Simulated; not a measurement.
## BP and its competing phases

These are results of DFT PBE, scalar-relativistic, plane waves, PAW, not measurements. Settings: cutoff 420 eV, Γ-centred meshes spaced at most about 0.3 Å⁻¹ (2π included), Gaussian smearing. No spin polarisation.

Energies over the elements count from the elements' standard structures at the same level, with no fitted energy shifts. The references include black phosphorus.

All energies are static (0 K, no zero-point motion). The reference form of P is held partly by dispersion forces, which this level lacks.

The competitors are the elements and 2 reference phases of this chemical system (from databases or known types: B6P, BP), relaxed at the same level; other known phases may be missing.

The candidate was reached from: 4-connected net, two elements alternating.

```cif
data_structure
_symmetry_space_group_name_H-M 'Pbcn'
_symmetry_Int_Tables_number 60
_cell_length_a 6.1974
_cell_length_b 6.3488
_cell_length_c 5.6114
_cell_angle_alpha 90.000
_cell_angle_beta 90.000
_cell_angle_gamma 90.000
_cell_volume 220.79
loop_
_atom_site_label
_atom_site_type_symbol
_atom_site_symmetry_multiplicity
_atom_site_Wyckoff_symbol
_atom_site_fract_x
_atom_site_fract_y
_atom_site_fract_z
_atom_site_occupancy
B1 B 8 d 0.83788 0.14058 0.42495 1
P1 P 8 d 0.16312 0.85701 0.92946 1
```

Problem. Where does it stand against these competitors?

Solution. Not the lowest form: another structure of the same formula lies lower. Its formation energy is -0.143 eV/atom. The lowest competing phase at this composition is this:

```tsv
phase	space group	source	share of atoms	ΔE_f (eV/atom)
BP	F-43m (No. 216)	Materials Project	1.0000	-0.429
```

The candidate lies 0.29 eV/atom above this phase. The candidate matches no cell in the subsets of the Crystallography Open Database and the Materials Project at hand. The margin is far too high for a likely synthesis.
